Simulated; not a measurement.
NiSb2Se4:
```
CELL_PARAMETERS angstrom
      3.91308     0.00000     0.00000
     -1.95654     3.38883     0.00000
      0.00000     0.00000    46.00000
ATOMIC_POSITIONS crystal
  Se 0.00000 0.00000 0.60443
  Sb 0.66667 0.33333 0.42964
  Se 0.66667 0.33333 0.52771
  Sb 0.33333 0.66667 0.57036
  Se 0.33333 0.66667 0.47229
  Ni 0.00000 0.00000 0.50000
  Se 0.00000 0.00000 0.39557
```
The run is spin-polarised; directions of the spins, atom by atom: 0 0 0 0 0 ↑ 0.
Free-standing layer in the xy plane with vacuum along z and no interaction between images.

Relaxed with r²SCAN+D4.

Question: All from the unnamed program at the r²SCAN+D4 level (PAW), unless another level is named. Give the ionisation potential (Kohn–Sham).

Answer: 4.86 eV.

Question: Next, the electron affinity (Kohn–Sham)?

Answer: 4.35 eV.

Question: Give the hole effective mass along Cartesian x and y, in the valley on the K–Γ line, 51 % of the way from K, at fractional k = (0.164, 0.164, 0).

Answer: 0.24 along x, 0.55 along y (mₑ). These axes are not the valley's principal axes, which run along and across the K–Γ line, so the two values are not the principal masses, and they differ in valleys turned by symmetry.

Space group P-3m1 (MnBi2Te4-type). The layer was typed in or built on a layer type; whether it exists free-standing was not checked. The r²SCAN+D4 relaxation kept the symmetry of its start; its stability against distortions is not shown here. The final state is ferromagnetic, the only order run, not a proven ground state. The cell computed holds one magnetic atom, so no antiferromagnetic order was within reach. Other orbital occupations within this spin state were not tried. No Hubbard U is applied. Scalar-relativistic: spin–orbit coupling is off unless named, which matters more the heavier the elements.

Potentials: the later of the program's two PAW sets.

Edges and masses are those of Kohn–Sham bands, whose gap is no quasiparticle gap.
